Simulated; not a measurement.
Formation energies at 0 K from r²SCAN (plane waves, PAW), against the elements in the same set-up, with no fitted corrections:

```
phase                                         ΔH_f (eV/atom)
--------------------------------------------  --------------
NaCl, rock salt                                       -2.044
Na3Cl, P4/mmm (Na on 1b, Na on 2h, Cl on 1a)          -0.882
```

Q: Is NaCl3, A15 (Cr3Si type) stable against these phases and the elements? Estimate its formation energy too.

A: Its ΔH_f is -0.706 eV/atom. The lowest competing mixture is 0.50 NaCl + 0.50 Cl (fractions of atoms) at -1.022 eV/atom, so it lies 316 meV/atom above it and would decompose. The full set behind this holds at least three quarters of the ordered compounds of these elements in the selection from the Crystallography Open Database that was checked; others could change the result.

Standing as an ambient phase not checked: NaCl3, A15 (Cr3Si type); Na3Cl, P4/mmm (Na on 1b, Na on 2h, Cl on 1a). Unstable at this level: NaCl3, A15 (Cr3Si type); Na3Cl, P4/mmm (against NaCl + Na). All cells were relaxed under the symmetry of their starts (and spin orders); NaCl3 in the A15 cell has an imaginary phonon mode at Γ (about 87i cm⁻¹), so it is a saddle held by symmetry and a distorted cell would lie lower. The other phases were not all tested against distortions.

Potentials: the later of the program's two PAW sets.

Formation energies count from the lowest solids of the elements computed at the same level, not from gases.
